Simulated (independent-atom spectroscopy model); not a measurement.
# Angle-resolved photoemission from 0.66 nm LiF on InP

Simulated: angle-resolved photoelectron peak ratio of a uniform film on a substrate, with effective attenuation lengths from TPP-2M inelastic mean free paths (nominal band gaps) corrected for elastic scattering by the single-scattering albedo, Dirac-Hartree-Slater cross sections, magic-angle geometry in the dipole approximation. Angles are from the surface normal. Film LiF (2.37 g/cm³) on InP (4.81 g/cm³), photon energy 1253.6 eV, peaks F 1s (film) and In 3d5/2 (substrate).

Attenuation lengths: 2.30 nm for the film peak in the film, 3.09 nm for the substrate peak in the film and 1.61 nm in the substrate.

The ratio is R = R∞·[1 − exp(−d/(L_f cos θ))]/exp(−d/(L_s cos θ)), with L_f and L_s the first two lengths and R∞ = 1.303 the ratio of the bulk signals, which holds the third.

| emission angle (°) | film/substrate ratio |
| --- | --- |
| 0 | 0.403 |
| 10 | 0.409 |
| 20 | 0.431 |
| 30 | 0.471 |
| 40 | 0.538 |
| 45 | 0.588 |
| 50 | 0.655 |
| 55 | 0.745 |
